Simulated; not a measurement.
# AlPd2 and its competing phases

Method: DFT PBE, scalar-relativistic, plane waves, PAW. All cells share a 420 eV cutoff and Γ-centred k meshes spaced at most about 0.3 Å⁻¹ (about 0.25 or finer for metals, 2π included). No spin polarisation.

Energies over the elements count from the elements' standard structures at the same level, with no fitted energy shifts.

All energies are static (0 K, no zero-point motion).

The competitors are the elements and 9 reference phases of this chemical system (from databases or known types, among them Al21Pd8, Al2Pd, Al3Pd, Al3Pd2, Al3Pd5, AlPd, AlPd2, AlPd3), relaxed at the same level; other known phases may be missing.

The candidate was reached from: random cell.

```cif
data_structure
_symmetry_space_group_name_H-M 'P6/mmm'
_symmetry_Int_Tables_number 191
_cell_length_a 4.5813
_cell_length_b 4.5813
_cell_length_c 2.7643
_cell_angle_alpha 90.000
_cell_angle_beta 90.000
_cell_angle_gamma 120.000
_cell_volume 50.24
loop_
_atom_site_label
_atom_site_type_symbol
_atom_site_symmetry_multiplicity
_atom_site_Wyckoff_symbol
_atom_site_fract_x
_atom_site_fract_y
_atom_site_fract_z
_atom_site_occupancy
Al1 Al 1 b 0.00000 0.00000 0.50000 1
Pd1 Pd 2 d 0.33333 0.66667 0.50000 1
```

**Question.** Is it stable, and against what?

**Answer.** Not the lowest form: another structure of the same formula lies lower. Its formation energy is -0.216 eV/atom. The lowest competing phase at this composition is this:

```tsv
phase	space group	source	share of atoms	ΔE_f (eV/atom)
AlPd2	Pnma (No. 62)	Materials Project	1.0000	-0.818
```

The candidate lies 0.60 eV/atom above this phase. The candidate matches no cell in the subsets of the Crystallography Open Database and the Materials Project at hand. A phase this far over the hull is unlikely to be made. Shaken at random and relaxed again it fell by 0.56 eV/atom, so it probably isn't a firm minimum.
